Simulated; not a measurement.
One crystal and one scan (generalised stacking-fault energy along a line) at two levels, PBE (plane waves to 420 eV, PAW, scalar-relativistic) and PBEsol (plane waves to 420 eV, PAW, scalar-relativistic), each from its own relaxed cell and on its own mesh. The cell shown is that of PBE.

Generalised stacking fault of NbN (rock salt) on the {100} plane. The cell below holds the perfect crystal with the plane normal along z; tilting its third vector by the shift puts one fault into each cell, between planes 2.21 Å apart, at fixed cell height.

```
CELL_PARAMETERS angstrom
      3.12630     0.00000     0.00000
      0.00000     3.12630     0.00000
      1.56315     1.56315     6.63188
ATOMIC_POSITIONS crystal
  N  0.00000 0.00000 0.83333
  N  0.33333 0.33333 0.16667
  N  0.66667 0.66667 0.50000
  Nb 0.50000 0.50000 0.83333
  Nb 0.83333 0.83333 0.16667
  Nb 0.16667 0.16667 0.50000
```

In-plane vectors a = (3.126, 0.000) Å, b = (0.000, 3.126) Å, area 9.77 Å². The shift is s times the vector a (length 3.126 Å), so s = 1 restores the start. The shift is rigid: no atom relaxes. γ = [E(shift) − E(0)] / area.

E is the zero-smearing estimate. NbN is run without spin polarisation. NbN was relaxed with its symmetry unable to fall. This is a high-temperature form of NbN. Faults lie only 6.6 Å apart, and holding the cell height and the atoms raises γ above its relaxed value. With partly filled bands, the k mesh leaves noise in γ, roughly 0.02 J/m² as judged from a few cases. Percentages come from the unrounded values. Both scans cover s from 0.000 to 0.917.

Results of PBE:

Lattice constant a (Å): 4.421
Highest computed γ on the line (J/m²): 2.56
Steepest slope dγ/d(shift) before the first maximum (spline) (GPa): 31
Position of the highest point: s = 0.500
Local minima between the ends: no computed point is one

Q: Estimate the PBEsol values.

A: 
```tsv
quantity	PBEsol	PBE − PBEsol
Lattice constant a (Å)	4.380	+0.041 (+0.9 %)
Highest computed γ on the line (J/m²)	2.73	-0.17 (-6 %)
Steepest slope dγ/d(shift) before the first maximum (spline) (GPa)	33	-2 (-7 %)
```

PBE gives the higher value for: lattice constant a. PBE gives the lower value for: highest computed γ on the line. Both give the same position of the highest point: s = 0.500. Neither level is exact: the differences show how much the result hangs on the functional.

(The slope of γ gives the shear force per area between the displaced halves; near zero shift its curvature is an elastic stiffness.)
